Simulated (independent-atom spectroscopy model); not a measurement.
## RbH₂N: X-ray fluorescence

Material: RbH₂N, density 2.785 g/cm³ (from a DFT-relaxed cell). Calculated with the Sherman equation for a thick sample under monochromatic light: primary fluorescence only, ideal detector. Only a fixed set of main lines is modelled (Kα, Kβ; from Sc Lℓ, Lη, Lα, Lβ1-4,6,15, Lγ1-3; from Gd Mα and Mβ, which are rough), and Siegbahn partners within 80 eV are merged at their weighted mean. Lines under 1 keV or 0.3 % are left out.

Input settings:

```yaml
task: "xrf"
elements: ["Rb", "H", "N"]
counts: [1, 2, 1]
density: 2.785   # g/cm^3
photon_energy: 17.479   # keV
incidence_angle: 60   # deg
take_off_angle: 40   # deg
```

Conditions: 17.479 keV photons, incidence 60°, take-off 40° from the surface.

| energy (keV) | assignment | relative intensity | depth (μm) |
| --- | --- | --- | --- |
| 13.375 | Rb Kα1,2 | 100.0 | 31 |
| 14.958 | Rb Kβ1,3 | 16.9 | 33 |
| 15.185 | Rb Kβ2 | 1.9 | 34 |

The depth is the 1/e sampling depth of each line in this geometry.

No peak is listed for H, N: its lines are not excited, lie outside the range or fall under the cut.
